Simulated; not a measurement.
**Energy ranking of HoTlSe2 structures**

Method: DFT PBE, scalar-relativistic, plane waves, PAW, and for the lanthanide a 4f-in-core norm-conserving potential. Settings: cutoff 690 eV, Γ-centred meshes spaced at most about 0.3 Å⁻¹, and about 0.25 Å⁻¹ or finer for metals (2π included), Gaussian smearing. No spin polarisation.

The zero of energy is the elements' standard structures at the same level; no fitted shifts are applied.

All energies are static (0 K, no zero-point motion). The comparison covers the computed candidates alone. These runs have no spin–orbit coupling, which can matter for Tl. The zero gap of P-6m2 may come from the functional, which often closes small gaps. The reference form of Se is held partly by dispersion forces, which this level lacks.

Invented guesses were relaxed alike, and ends that match in structure were merged. ΔE counts from the first row. Coordination counts Se atoms around Ho and Tl (those within 1.25 times the shortest such distance or 1.15 times the sum of covalent radii, 1.27 where that leaves under three; the shortest distance is added where it exceeds 1.18 times the sum of covalent radii). The ends were matched against large subsets of the Crystallography Open Database and the Materials Project, so a missing match doesn't prove that a structure is unreported.

| # | reached from | type and space group | atoms | Å³/atom | coordination | ΔE (meV/atom) | gap on mesh (eV) | in databases |
| --- | --- | --- | --- | --- | --- | --- | --- | --- |
| 1 | TaInS2 type (P-6m2) | P-6m2 (No. 187) | 4 | 33.3 | Ho 6, Tl 2 | 0 | 0.00 | no match |
| 2 | random cell | P4/mmm (No. 123) | 4 | 30.2 | Ho 8, Tl 2 | 59 | 0.00 | no match |
| 3 | BaAgO2 type (P4/mmm) | P4/mmm (No. 123) | 4 | 26.8 | Ho 8, Tl 4 | 464 | 0.00 | no match |
| 4 | random cell | P6/mmm (No. 191) | 4 | 36.1 | Ho 6, Tl 12 from 4.3 Å | 626 | 0.00 | no match |

The lowest: Space group P-6m2 (No. 187), hexagonal, a = 4.049 Å, c = 9.376 Å. Ho is surrounded by 6 Se at 2.86 Å; Tl is surrounded by 2 Se at 3.04 Å; Se has 3 Ho at 2.86 Å, 1 Tl at 3.04 Å and 1 Se at 3.30 Å. Its energy over the elements is −1.09 eV/atom. It lies below the elements, which doesn't yet make it stable against other compounds or structures. An observed structure of this formula, if there is one, may be missing.

```cif
data_structure
_symmetry_space_group_name_H-M 'P 1'
_symmetry_Int_Tables_number 1
_cell_length_a 4.0494
_cell_length_b 4.0494
_cell_length_c 9.3756
_cell_angle_alpha 90.000
_cell_angle_beta 90.000
_cell_angle_gamma 120.000
_cell_volume 133.14
loop_
_atom_site_label
_atom_site_type_symbol
_atom_site_fract_x
_atom_site_fract_y
_atom_site_fract_z
_atom_site_occupancy
Ho1 Ho 0.00000 0.00000 0.50000 1
Tl1 Tl 0.66667 0.33333 0.00000 1
Se1 Se 0.66667 0.33333 0.67589 1
Se2 Se 0.66667 0.33333 0.32411 1
```

The second: Space group P4/mmm (No. 123), tetragonal, a = 3.606 Å, c = 9.302 Å. Around Ho lie 8 Se at 2.99 Å and 4 Ho at 3.61 Å; around Tl lie 2 Se at 3.10 Å and 4 Tl at 3.61 Å; Se has 4 Ho at 2.99 Å, 1 Tl at 3.10 Å, 1 Se at 3.11 Å and 4 Se at 3.61 Å. Counting Se atoms around Ho and Tl, the first has Ho 6, Tl 2 and the second has Ho 8, Tl 2. Cells relaxed within their symmetry can be saddle points.

```cif
data_structure
_symmetry_space_group_name_H-M 'P4/mmm'
_symmetry_Int_Tables_number 123
_cell_length_a 3.6061
_cell_length_b 3.6061
_cell_length_c 9.3025
_cell_angle_alpha 90.000
_cell_angle_beta 90.000
_cell_angle_gamma 90.000
_cell_volume 120.97
loop_
_atom_site_label
_atom_site_type_symbol
_atom_site_symmetry_multiplicity
_atom_site_Wyckoff_symbol
_atom_site_fract_x
_atom_site_fract_y
_atom_site_fract_z
_atom_site_occupancy
Ho1 Ho 1 a 0.00000 0.00000 0.00000 1
Tl1 Tl 1 d 0.50000 0.50000 0.50000 1
Se1 Se 2 h 0.50000 0.50000 0.83306 1
```

Some types were kept out of the candidates beforehand, so the set may lack a known form.

The lanthanide is trivalent by construction, without f bands, f moments or other valences. The reference runs of the other elements, and any phases without the lanthanide, used 420 eV, which shifts energies against them by under 10 meV/atom. The lanthanide's reference is the lowest of its hcp, dhcp and fcc cells.
